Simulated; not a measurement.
Here is the system:

CsGeI3:
```cif
data_CsGeI3
_chemical_formula_sum 'I3 Cs1 Ge1'
_space_group_name_H-M_alt 'P 1'
_space_group_IT_number 1
_cell_length_a 5.84668
_cell_length_b 5.84668
_cell_length_c 5.84668
_cell_angle_alpha 89.687
_cell_angle_beta 89.687
_cell_angle_gamma 89.687
loop_
_space_group_symop_operation_xyz
  'x, y, z'
loop_
_atom_site_label
_atom_site_type_symbol
_atom_site_fract_x
_atom_site_fract_y
_atom_site_fract_z
_atom_site_occupancy
I1 I 0.50819 0.00920 0.50819 1
I2 I 0.50819 0.50819 0.00920 1
I3 I 0.00920 0.50819 0.50819 1
Cs1 Cs 0.00964 0.00964 0.00964 1
Ge1 Ge 0.52680 0.52680 0.52680 1
```

This is the PBEsol-relaxed structure.

Problem. All from PBEsol in a plane-wave PAW code, unless another level is named. Predict the formation energy from the elements (no fitted shifts).

Solution. -0.84 eV/atom.

Problem. And the electron effective mass?

Solution. 0.085, 0.12, 5.0 mₑ (principal values).

Problem. Next, the weight of the valence-edge state by species (Voronoi cells)?

Solution. I 67 %, Ge 32 %.

Space group R3m. The workflow started from an entry of the Crystallography Open Database (COD, 293 K). Whether it is the stable phase at ambient conditions was not checked. The cell was relaxed with PBEsol under the symmetry of its start; whether a distortion lowers the energy is not shown. The references are the lowest solids computed at this level, not always the standard phases. Spin–orbit coupling is left out wherever it is not named.

Potentials: the later of the program's two PAW sets.

Edges and masses are those of Kohn–Sham bands, whose gap is no quasiparticle gap.
